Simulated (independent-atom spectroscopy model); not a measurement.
# Neutron scattering length density of Sr₃SbN

Material: Sr₃SbN, density 4.721 g/cm³ (from a DFT-relaxed cell). Calculated from tabulated bound coherent scattering lengths (real part) and cross sections, with absorption scaled as 1/v; nuclear scattering only.

Wavelength 6 Å.

- Scattering length density: 2.57 × 10⁻⁶ Å⁻²
- Critical q: 0.0114 Å⁻¹
- Absorption coefficient: 0.253 cm⁻¹
- Incoherent coefficient: 0.00485 cm⁻¹
- N × coherent cross section (no crystal structure): 0.239 cm⁻¹
- 1/e length, absorption and incoherent: 38.7 mm
- X-ray scattering length density at Cu Kα (rₑNΣf₁, Henke): 34.4 × 10⁻⁶ Å⁻²
